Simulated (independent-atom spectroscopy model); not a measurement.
Model calculation of the refractive index n = 1 − δ + i β from Henke atomic scattering factors, independent atoms; the tables cover 30 eV to 30 keV.

The intended calculation: BaIn₉Ir₂, density 8.907 g/cm³, photon energy 1486.7 eV.

Q: The run returned δ = 5.763e-05 and β = 1.785e-05. What was wrong with the input?

A: The density was typed ten times too small, and δ and β scale with it. The sound input gives δ = 5.763e-04 and β = 1.785e-04. The typed input was:

```yaml
formula: BaIn9Ir2
density: 0.8907   # g/cm3
photon_energy: 1486.7   # eV
```
